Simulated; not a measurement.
# An input for Ca3BiN with phosphorus replacing Bi

```yaml
crystal:
  lattice:
    - [-4.8884, 4.8884, 4.8884]
    - [4.8884, -4.8884, 4.8884]
    - [4.8884, 4.8884, -4.8884]
  atoms:
    - { symbol: Ca, position: [0.5, 0.25, 0.25] }
    - { symbol: Ca, position: [0.0, 0.75, 0.25] }
    - { symbol: Ca, position: [0.0, 0.25, 0.75] }
    - { symbol: Ca, position: [0.5, 0.75, 0.75] }
    - { symbol: Ca, position: [0.25, 0.5, 0.25] }
    - { symbol: Ca, position: [0.75, 0.0, 0.25] }
    - { symbol: Ca, position: [0.75, 0.5, 0.75] }
    - { symbol: Ca, position: [0.25, 0.0, 0.75] }
    - { symbol: Ca, position: [0.25, 0.25, 0.5] }
    - { symbol: Ca, position: [0.75, 0.75, 0.5] }
    - { symbol: Ca, position: [0.75, 0.25, 0.0] }
    - { symbol: Ca, position: [0.25, 0.75, 0.0] }
    - { symbol: P, position: [0.0, 0.0, 0.0] }
    - { symbol: Bi, position: [0.5, 0.5, 0.0] }
    - { symbol: Bi, position: [0.5, 0.0, 0.5] }
    - { symbol: Bi, position: [0.0, 0.5, 0.5] }
    - { symbol: "N", position: [0.5, 0.5, 0.5] }
    - { symbol: "N", position: [0.0, 0.0, 0.5] }
    - { symbol: "N", position: [0.0, 0.5, 0.0] }
    - { symbol: "N", position: [0.5, 0.0, 0.0] }
kpoints:
  mp_grid: { grid: [3, 3, 3] }
scf:
  occupations: { method: fermi_dirac, width: 0.01 }
  max_iter: 100
hamiltonian:
  xc: pbe
  pseudopotentials: { kind: nc }
output:
  forces: true
  stress: true
  populations: true
  efg:
    quadrupole_moments_barn: { Ca: -0.0408, Bi: -0.516, "N": 0.02044 }
    contact_densities: true
magnetization:
  spin_polarized: true
  spin_orbit: true
```

```sh
dft run input.yaml --threads 1 --pin off --max-ram 2560MiB --backend cpu --events-out ev --progress --plain --runs-dir out
```

**Question.** What happens when this input is run?

**Answer.** The input was rejected before any iteration. The input holds spin-orbit coupling on scalar files. The program says:

```
Error: 3 input errors — fix all and re-run
  1. inconsistent input (magnetization.spin_orbit, magnetization.noncollinear): true requires noncollinear: true — spin–orbit coupling acts on 2-spinor wavefunctions; set both flags
  2. inconsistent input (magnetization.spin_orbit, hamiltonian.pseudopotentials.kind): true requires a fully-relativistic hamiltonian.pseudopotentials.kind (nc_fr or paw_fr), or kind: all_electron without datasets and paw, which then solves Dirac's equation on LAPW. paw_fr resolves this project's PAW files (source: dft) by j as it reads them
```

Against a sound input the change was `magnetization`: not typed → {spin_polarized: true, spin_orbit: true}; `hamiltonian.pseudopotentials`: {kind: paw} → {kind: nc}; `scf.max_iter`: not typed → 100.

With the sound settings the run converges and gives V_zz (10²¹ V/m²) Ca -8.93 (η 0.03), Bi -1.51 (η 0.00), N -0.21 (η 0.00), and under 0.004 at the other sites. The defect repeats with the cell of 20 atoms, so it feels its images: sites between two images don't show the values beside a lone defect, and zeros or small values of η there can come from the images' arrangement. Ca carries a gradient in the pure host already, so the values there aren't the defect's effect alone. Spin–orbit coupling is left out, which by the program's warning shifts gradients at and beside heavy atoms such as Bi by some per cent, and by up to a factor of two. With a gap of 0.5 eV on this mesh, small gradients can still move by 0.1 × 10²¹ V/m² or more as the k-mesh gets denser. The neighbours have not yet relaxed around the defect (largest force 0.34 eV/Å), so a real crystal will differ.
